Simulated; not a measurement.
GaN:
```yaml
crystal:
  lattice:
    - [5.47050, 0.00000, 0.00000]
    - [0.00000, 5.47050, 0.00000]
    - [0.00000, 0.00000, 3.18330]
  atoms:
    - { symbol: Ga, position: [0.32060, 0.67940, 0.00000] }
    - { symbol: Ga, position: [0.67940, 0.32060, 0.00000] }
    - { symbol: Ga, position: [0.82060, 0.82060, 0.50000] }
    - { symbol: Ga, position: [0.17940, 0.17940, 0.50000] }
    - { symbol: N, position: [0.31751, 0.31751, 0.00000] }
    - { symbol: N, position: [0.68249, 0.68249, 0.00000] }
    - { symbol: N, position: [0.18249, 0.81751, 0.50000] }
    - { symbol: N, position: [0.81751, 0.18249, 0.50000] }
```

Relaxed with PBEsol. Special points in fractions of this cell's reciprocal vectors: Γ (0.000, 0.000, 0.000); X (0.000, 0.500, 0.000); M (0.500, 0.500, 0.000); Z (0.000, 0.000, 0.500); R (0.000, 0.500, 0.500); A (0.500, 0.500, 0.500).

**Question.** List the band energies nearest the valence-band maximum at these points for PBEsol (plane waves, PAW).

**Answer.** In eV from the valence-band maximum; about four levels below and three above (degenerate sets whole), none deeper than 8.9 eV; points with the same levels are listed once.

```tsv
k	below	above
Γ	-0.18 -0.12 -0.01 -0.01	1.87 4.74 4.74
X	-0.70 -0.70 -0.59 -0.59	4.13 4.13 5.17 5.17
M	-1.20 -1.20 -1.14 -1.14	4.59 4.59 5.13 5.13
Z	-2.15 -2.15 -1.95 -1.95	5.62 5.62 6.91 6.91
R	-1.92 -1.92 -1.08 -1.08	5.29 5.29 5.61 5.61
A	-1.54 -1.54 -1.46 -1.46	4.34 4.34 4.38 4.38
```

Space group P4_2/mnm. The start of the workflow was typed in or built on a structure type; neither database checked (COD, Materials Project) lists it. It is not the phase usual at ambient conditions (space group No. 186, 216). The cell was relaxed with PBEsol under the symmetry of its start; phonons on a q-mesh show no instability. Spin–orbit coupling is left out wherever it is not named.

Potentials: the earlier of the program's two PAW sets. The files were generated under PBE; for other functionals the program regenerates the frozen cores, and for LDA and PBEsol the local potential too.
